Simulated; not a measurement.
ScF₃ (ReO3 type, Pm-3m), PBEsol in a plane-wave PAW code: ε∞ = 2.25, cell volume 64.99 Å³. Infrared-active transverse modes:

```json
[
 {"ω_TO (cm⁻¹)": "192.3", "oscillator strength S_xx (e²/amu)": "0.1866"},
 {"ω_TO (cm⁻¹)": "446.7", "oscillator strength S_xx (e²/amu)": "0.5942"}
]
```

Problem. Compute the static dielectric constant.

Solution. Each mode adds (4.921e7/V) S/ω²: 3.82, 2.25. So ε0 = 8.33.

The workflow started from a Materials Project entry (that database holds measured and hypothetical structures alike); the Crystallography Open Database files this formula in space group No. 221, but the cells were not matched. Whether it is the stable phase at ambient conditions was not checked. The cell was relaxed with PBEsol under the symmetry of its start; phonons on a q-mesh show no instability. The run is not spin-polarised.

Potentials: the later of the program's two PAW sets.
